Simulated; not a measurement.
ScCuO2 in space group R-3m (No. 166; Sc on 3b, Cu on 3a, O on 6c) under volume change, HSE06 in a plane-wave PAW code, shape and atoms relaxed at each volume.

```csv
V (Å³/atom),E − E(relaxed) (meV/atom),P (GPa)
11.633,53.2,15.98
12.016,22.4,9.87
12.399,5.3,4.57
12.783,0.0,0.00
13.166,4.8,-3.94
13.550,18.4,-7.33
13.933,39.5,-10.25
```

Q: What does a third-order Birch–Murnaghan fit give for V₀, B₀ and B′?

A: V₀ = 12.78 Å³/atom, B₀ = 141 GPa, B′ = 3.9.

The workflow started from a Materials Project entry (that database holds measured and hypothetical structures alike); the Crystallography Open Database files this formula in space group No. 166, but the cells were not matched. Its standing as an ambient phase is unchecked. Symmetry was held in the HSE06 relaxation; whether a distortion lowers the energy is not shown. No spin polarisation was allowed.

Potentials: the later of the program's two PAW sets.
